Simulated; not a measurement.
AlN:
```cif
data_AlN
_chemical_formula_sum 'Al1 N1'
_space_group_name_H-M_alt 'P 1'
_space_group_IT_number 1
_cell_length_a 2.85421
_cell_length_b 2.85421
_cell_length_c 2.85421
_cell_angle_alpha 60.000
_cell_angle_beta 60.000
_cell_angle_gamma 60.000
loop_
_space_group_symop_operation_xyz
  'x, y, z'
loop_
_atom_site_label
_atom_site_type_symbol
_atom_site_fract_x
_atom_site_fract_y
_atom_site_fract_z
_atom_site_occupancy
Al1 Al 0.00000 0.00000 0.00000 1
N1 N 0.50000 0.50000 0.50000 1
```

A property workflow with r²SCAN (plane waves, PAW), all on one shared machine, so costs are rough. They are CPU times relative to one bare SCF run on the 12×12×12 mesh. The first relaxation ran on another cell: a six-atom trigonal one (a = 3.10 Å, c = 7.10 Å at the start), far from its minimum, which relaxed into rock salt. All later steps use the two-atom rock-salt cell.

```tsv
step	k-mesh, cutoff	relative cost
first relaxation (coarse mesh)	9×9×4, 500 eV	?
final relaxation	12×12×12, 500 eV	2
SCF, bands and DOS	12×12×12, 500 eV	3
effective masses	12×12×12, 500 eV	1.0
optical spectrum (independent particles)	10×10×10, 500 eV	4
HSE06 SCF and levels	9×9×9, 420 eV	20
elastic tensor (finite strains)	12×12×12, 500 eV	?
Bader charges	12×12×12, 500 eV	?
six volumes for the equation of state	12×12×12, 500 eV	6
```

Task: Estimate the withheld costs.

Result: 
- Bader charges, relative cost: 7
- first relaxation (coarse mesh), relative cost: 30
- elastic tensor (finite strains), relative cost: 8

What the dearer levels buy for the gap:

```tsv
level	k-mesh, cutoff	gap (eV)	cost per irreducible k-point (with the extra band points)
r²SCAN	12×12×12, 500 eV	5.53	1
HSE06	9×9×9, 420 eV	6.09	40
```

Two routes to the bulk modulus. The equation of state gives 276 GPa at cost 6; the elastic tensor gives K_Reuss = 276 GPa at cost 8, with the shear constants besides. The costs lie within a factor of two. The moduli differ by 0.2 %.

Space group Fm-3m (rock salt). This is a known high-pressure phase of the composition, computed here at zero pressure and temperature. The r²SCAN relaxation began from a trigonal cell and ended in this structure; its stability against distortions is not shown here.

Potentials: the earlier of the program's two PAW sets. The files were generated under PBE; for other functionals the program regenerates the frozen cores, and for LDA and PBEsol the local potential too.
